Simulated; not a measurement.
MoN:
```
MoN
1.0
    0.00000     2.16747     2.16747
    2.16747     0.00000     2.16747
    2.16747     2.16747     0.00000
N Mo
1 1
Direct
  0.00000   0.00000   0.00000
  0.50000   0.50000   0.50000
```

Relaxed with PBE. Special points in fractions of this cell's reciprocal vectors: Γ (0.000, 0.000, 0.000); X (0.500, 0.000, 0.500); U (0.625, 0.250, 0.625); K (0.375, 0.375, 0.750); L (0.500, 0.500, 0.500); W (0.500, 0.250, 0.750).

Q: List the band energies nearest the Fermi level at these points for PBE (plane waves, PAW).

A: In eV from the Fermi level; about four levels below and three above (degenerate sets whole), none deeper than 8.9 eV; … stands for higher levels left out; points with the same levels are listed once.

```json
[
 {"k": "Γ", "below": "-3.33 -3.33 -3.33 -2.77 -2.77 -2.77", "above": "…"},
 {"k": "X", "below": "-6.25 -5.52 -4.18 -4.18", "above": "0.35 1.45 1.45"},
 {"k": "U", "below": "-7.20 -6.47 -5.97 -2.37", "above": "0.79 1.23 2.99"},
 {"k": "L", "below": "-7.40 -7.40", "above": "0.35 0.35 1.22"},
 {"k": "W", "below": "-6.48 -6.48 -0.67 -0.67", "above": "1.46 2.34 …"}
]
```

Space group Fm-3m (rock salt). The start of the workflow was typed in or built on a structure type; the Crystallography Open Database copy checked does not list it. COD files the formula under space group No. 186, so this cell is another polymorph or a model. Its standing as an ambient phase is unchecked. The cell was relaxed with PBE under the symmetry of its start; its stability against distortions is not shown here. The workflow began spin-polarised and lost its moments. Scalar-relativistic: spin–orbit coupling is off unless named, which matters more the heavier the elements.

Potentials: the later of the program's two PAW sets.
